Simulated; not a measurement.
BeS:
```cif
data_BeS
_chemical_formula_sum 'Be1 S1'
_space_group_name_H-M_alt 'P 1'
_space_group_IT_number 1
_cell_length_a 3.42064
_cell_length_b 3.42064
_cell_length_c 3.42064
_cell_angle_alpha 60.000
_cell_angle_beta 60.000
_cell_angle_gamma 60.000
loop_
_space_group_symop_operation_xyz
  'x, y, z'
loop_
_atom_site_label
_atom_site_type_symbol
_atom_site_fract_x
_atom_site_fract_y
_atom_site_fract_z
_atom_site_occupancy
Be1 Be 0.00000 0.00000 0.00000 1
S1 S 0.25000 0.25000 0.25000 1
```

Relaxed with PBEsol. Independent-particle spectrum: no excitons, no local fields, no scissors shift; 0.1 eV broadening; ε₁ of the summed bands alone.

### Question
Tabulate the dielectric function from PBEsol (plane waves, PAW).

### Answer


```csv
E (eV),ε₁ xx,ε₂ xx
0.0,5.87,0.00
0.3,5.88,0.00
0.6,5.90,0.00
0.9,5.95,0.00
1.2,6.00,0.00
1.5,6.08,0.00
1.8,6.19,0.00
2.1,6.31,0.00
2.4,6.46,0.00
2.7,6.65,0.00
3.0,6.88,0.00
3.3,7.16,0.00
3.6,7.50,0.00
3.9,7.92,0.00
4.2,8.47,0.00
4.5,9.19,0.00
4.8,10.18,0.00
5.1,11.70,0.00
5.4,14.79,0.09
5.7,18.66,5.33
6.0,17.50,11.55
6.3,15.89,14.41
6.6,12.95,20.48
6.9,1.49,26.88
7.2,-3.19,14.47
7.5,-1.80,15.11
7.8,-4.15,11.94
8.1,-4.23,10.45
8.4,-5.15,8.77
8.7,-5.04,7.18
9.0,-4.84,5.96
9.3,-4.46,4.99
9.6,-4.14,4.22
9.9,-3.77,3.58
10.2,-3.42,3.06
10.5,-3.00,2.64
10.8,-2.56,2.27
11.1,-2.16,2.53
11.4,-2.30,2.33
11.7,-2.14,2.06
12.0,-2.07,1.83
```

### Question
From ε at 5.8 eV (xx: 18.80 + 7.28i), find n, k, the normal reflectivity and the absorption coefficient.

### Answer
n = 4.41, k = 0.825, R = 41 %, α = 2kE/ħc = 480000 cm⁻¹.

With all bands, ε∞ without local fields is 5.89. DFPT, with local fields, gives 5.38.

Space group F-43m (zinc blende). The PBEsol relaxation kept the symmetry of its start.

Potentials: the earlier of the program's two PAW sets. The files were generated under PBE; for other functionals the program regenerates the frozen cores, and for LDA and PBEsol the local potential too.
